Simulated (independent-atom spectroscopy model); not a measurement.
## TbNiGe₂: ion backscattering

Material: TbNiGe₂, density 8.83 g/cm³ (from a cell in the Crystallography Open Database). Simulated ion backscattering from a thin film (Rutherford cross sections with L'Ecuyer screening, mean atomic weights, no energy loss or resonances); ideal resolution, and atoms about as light as the ion give no peak.

Conditions: 2 MeV ⁴He ions, scattering angle 120°.

```csv
energy (keV),assignment,relative intensity,kinematic factor,cross section (b/sr)
1629,Ni,18.6,0.8147,1.79
1695,Ge,48.7,0.8475,2.34
1854,Tb,100.0,0.9272,9.60
```

Task: How do the shares of the listed intensity compare with the atomic fractions?

Result: Tb: 59.8 % of the intensity, 25.0 % of the atoms; Ge: 29.1 % of the intensity, 50.0 % of the atoms; Ni: 11.1 % of the intensity, 25.0 % of the atoms. The Rutherford cross section grows roughly as Z².
